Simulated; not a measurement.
Ga:
```yaml
crystal:
  lattice:
    - [3.85103, -2.29432, 0.00000]
    - [3.85103, 2.29432, 0.00000]
    - [0.00000, 0.00000, 4.56858]
  atoms:
    - { symbol: Ga, position: [0.98647, 0.33699, 0.25000] }
    - { symbol: Ga, position: [0.01353, 0.66301, 0.75000] }
    - { symbol: Ga, position: [0.33699, 0.98647, 0.75000] }
    - { symbol: Ga, position: [0.66301, 0.01353, 0.25000] }
```

Relaxed with PBE+D3(BJ). Special points in fractions of this cell's reciprocal vectors: Γ (0.000, 0.000, 0.000); Y (0.500, 0.500, 0.000); F0 (0.339, 0.661, 0.000); Δ0 (-0.339, 0.339, 0.000); Z (0.000, 0.000, 0.500); B0 (-0.339, 0.339, 0.500); G0 (0.339, 0.661, 0.500); T (0.500, 0.500, 0.500); S (0.000, 0.500, 0.000); R (0.000, 0.500, 0.500).

Problem. List the band energies nearest the Fermi level at these points for plane-wave PAW PBE+D3(BJ).

Solution. In eV from the Fermi level; about four levels below and three above (degenerate sets whole), none deeper than 8.9 eV; points with the same levels are listed once.

| k | below | above |
|---|---|---|
| Γ | -3.27 -2.23 -1.96 -1.00 | 0.86 1.13 2.51 |
| Y | -4.21 -2.68 -1.93 -1.77 | 0.43 1.21 3.43 |
| F0 | -1.26 -0.96 -0.59 -0.11 | 0.27 3.11 3.18 |
| Z | -0.46 -0.46 -0.21 -0.21 | 0.04 0.04 2.95 2.95 |
| B0 | -6.32 -6.32 -3.23 -3.23 | 4.26 4.26 5.15 5.15 |
| T | -5.55 -5.55 -1.90 -1.90 | 0.25 0.25 6.77 6.77 |
| S | -1.23 -0.40 -0.29 -0.10 | 3.53 4.30 5.71 |
| R | -6.07 -6.07 -1.48 -1.48 | 0.86 0.86 6.73 6.73 |

Space group Cmcm. The workflow started from a Materials Project entry (that database holds measured and hypothetical structures alike); the Crystallography Open Database files this formula in space group No. 63, but the cells were not matched. It is not the phase usual at ambient conditions (space group No. 64). Symmetry was held in the PBE+D3(BJ) relaxation; whether a distortion lowers the energy is not shown. The pairwise dispersion correction was not fitted to metals. Spin–orbit coupling is left out wherever it is not named.

Potentials: the later of the program's two PAW sets.
